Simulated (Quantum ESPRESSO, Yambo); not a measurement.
A free-standing MoSe2 bilayer (symmetry P-3m1, slab cell 29.2 Å high): one geometry, one set of PBE (stringent potentials; Quantum ESPRESSO, PseudoDojo norm-conserving, 104 Ry, scalar-relativistic) orbitals, self-energies from Yambo (6×6×1 Γ-centred k mesh, bands 39 to 225 and a 6 Ry block in the screening, 225 bands in G with the Bruneval-Gonze terminator, plasmon pole fitted at 27.2 eV, slab-truncated Coulomb interaction, stochastic integration of W near q = 0).

```
level                                                     gap Γ → (0.167, 0.167) (eV)  direct gap at K (eV)
--------------------------------------------------------  ---------------------------  --------------------
PBE (Quantum ESPRESSO)                                                           1.11                  1.51
exchange only (Hartree-Fock self-energy on PBE orbitals)                          [?]                   [?]
G0W0@PBE, plasmon pole                                                           1.45                  1.94
```

Task: Some entries are withheld; supply them.

Result: 
- exchange only (Hartree-Fock self-energy on PBE orbitals), gap Γ → (0.167, 0.167) (eV): 5.70
- exchange only (Hartree-Fock self-energy on PBE orbitals), direct gap at K (eV): 6.08

Bare exchange has no screening and gives the widest gap. All rows use the PBE edge points; in the exchange only run other k points give a smaller gap, 5.56 eV.

Convergence of the G0W0 settings was not tested.

Spin-orbit coupling is not included.

Geometry relaxed with PBE+D3(BJ); primitive cell a = b = 3.282 Å, c = 29.200 Å, α = β = 90.00°, γ = 120.00°.
